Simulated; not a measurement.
Here is the system:

BN:
```
CELL_PARAMETERS angstrom
      0.00000     1.79788     1.79788
      1.79788     0.00000     1.79788
      1.79788     1.79788     0.00000
ATOMIC_POSITIONS crystal
  B  0.00000 0.00000 0.00000
  N  0.25000 0.25000 0.25000
```

This is the HSE06-relaxed structure.

Problem. All from HSE06 in a plane-wave PAW code, unless another level is named. Predict the smallest direct gap on the standard path.

Solution. 10.65 eV.

Problem. Predict the band gap.

Solution. 5.80 eV (indirect).

Problem. What about the conduction-band minimum?

Solution. at X (3 equivalent valleys).

Problem. And the valence-band maximum?

Solution. at Γ.

Space group F-43m (zinc blende). The HSE06 relaxation kept the symmetry of its start. The hybrid was solved on a 10×10×10 mesh and the path; its band edges are the extreme levels among these.

Potentials: the earlier of the program's two PAW sets. The files were generated under PBE; for other functionals the program regenerates the frozen cores, and for LDA and PBEsol the local potential too.
